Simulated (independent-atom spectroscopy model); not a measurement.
Model calculation of the refractive index n = 1 − δ + i β from Henke atomic scattering factors, independent atoms; the tables cover 30 eV to 30 keV.

The intended calculation: Mn₃Cu₃Te₂O₁₆, density 5.154 g/cm³, photon energy 22162.9 eV.

Question: This was typed. What does the program do?

```yaml
formula: Mn3Cu3Te2O16
density: 5.154   # g/cm3
photon_energy: 22.1629   # eV
```

Answer: It refuses the input: photon energy outside the tables. The energy was typed in keV where eV is read. The sound input gives δ = 1.982e-06 and β = 3.149e-08.
